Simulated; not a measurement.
TiC2 in space group P6/mmm (No. 191; Ti on 1a, C on 2d) under volume change, PBEsol (plane waves, PAW), shape and atoms relaxed at each volume.

```json
[
 {"V (Å³/atom)": "6.991", "E − E(relaxed) (meV/atom)": "56.2", "P (GPa)": "28.10"},
 {"V (Å³/atom)": "7.221", "E − E(relaxed) (meV/atom)": "23.6", "P (GPa)": "17.28"},
 {"V (Å³/atom)": "7.452", "E − E(relaxed) (meV/atom)": "5.8", "P (GPa)": "8.04"},
 {"V (Å³/atom)": "7.682", "E − E(relaxed) (meV/atom)": "0.0", "P (GPa)": "0.01"},
 {"V (Å³/atom)": "7.913", "E − E(relaxed) (meV/atom)": "5.3", "P (GPa)": "-7.23"},
 {"V (Å³/atom)": "8.143", "E − E(relaxed) (meV/atom)": "20.1", "P (GPa)": "-13.00"},
 {"V (Å³/atom)": "8.374", "E − E(relaxed) (meV/atom)": "41.1", "P (GPa)": "-16.15"}
]
```

Q: What does a third-order Birch–Murnaghan fit give for V₀, B₀ and B′?

A: V₀ = 7.68 Å³/atom, B₀ = 240 GPa, B′ = 5.0.

The start of the workflow was typed in or built on a structure type; neither database checked (COD, Materials Project) lists it. Its standing as an ambient phase is unchecked. The PBEsol relaxation kept the symmetry of its start. At this level the phase is dynamically unstable (imaginary phonons). The run is not spin-polarised. The volume moved by 18 % from the start of the relaxation. Its formation energy is positive at this level, so the cell may be metastable or incomplete.

Potentials: the earlier of the program's two PAW sets. The files were generated under PBE; for other functionals the program regenerates the frozen cores, and for LDA and PBEsol the local potential too.
